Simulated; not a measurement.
An input:

Input:
```yaml
crystal:
  lattice:
    - [3.1607295996, 0.0, 0.0]
    - [0.0, 3.1607295996, 0.0]
    - [0.0, 0.0, 4.2265407731]
  atoms:
    - { symbol: Co, position: [0.0, 0.0, 0.0], spin: 1.98 }
    - { symbol: O, position: [0.5, 0.0, 0.25], spin: 0.0 }
    - { symbol: Co, position: [0.5, 0.5, 0.5], spin: -1.98 }
    - { symbol: O, position: [0.0, 0.5, 0.75], spin: 0.0 }
kpoints:
  mp_grid: { grid: [13, 13, 10] }
  band_path:
    path:
      - [[0.0, 0.0, 0.0], [0.0, 0.5, 0.0], [0.5, 0.5, 0.0], [0.0, 0.0, 0.0], [0.0, 0.0, 0.5], [0.0, 0.5, 0.5], [0.5, 0.5, 0.5], [0.0, 0.0, 0.5]]  # Γ-X-M-Γ-Z-R-A-Z
      - [[0.0, 0.5, 0.0], [0.0, 0.5, 0.5]]  # X-R
      - [[0.5, 0.5, 0.0], [0.5, 0.5, 0.5]]  # M-A
    npoints: 12
basis: { xc_grid: 2 }
hamiltonian:
  xc: pbesol
  pseudopotentials: { paw: { folder: ./paw }, kind: paw }
magnetization: { spin_polarized: true }
scf:
  n_extra_bands: 10
  convergence: { dr2_threshold: 0.0000000001 }
  occupations: { method: gaussian, width: 0.05 }
checkpoint: { write: metal.run }
output:
  forces: true
  stress: true
  eigenvalues: true
  cutoff_correction: 700 eV
  dos:
    e_range: [-15.0, 12.0]
    de: 0.05
    nscf_kmesh: { grid: [20, 20, 15] }
    projected: { site_lists: { cell: [Co, O] } }
```

### Question
How many symmetry operations and irreducible k-points will the run report?

### Answer
8 operations, 168 of 1690 k-points.

### Question
With a cutoff of 420 eV, how many plane waves at Γ?

### Answer
823.

It took about 3 core-minutes (a rough figure) on shared server cores.

Space group I-4m2. The start of the workflow was typed in or built on a structure type; neither database checked (COD, Materials Project) lists it. It is not the phase usual at ambient conditions (space group No. 225). Symmetry was held in the PBEsol relaxation, as lowered by the spin order; its stability against distortions is not shown here. Spin order of the final state: antiferromagnetic, chosen from 5 collinear starts compared on coarse meshes (ties went to the first, and starts can fall back to one state), not a proven ground state. No Hubbard U is applied. The compound may be a true metal, but semilocal functionals without U, or a wrong spin order, can also close a gap. Point labels and valley counts follow the cell and symmetry of the run, lower than the named group.

Potentials: the earlier of the program's two PAW sets. The files were generated under PBE; for other functionals the program regenerates the frozen cores, and for LDA and PBEsol the local potential too.

The program is a plane-wave DFT code.
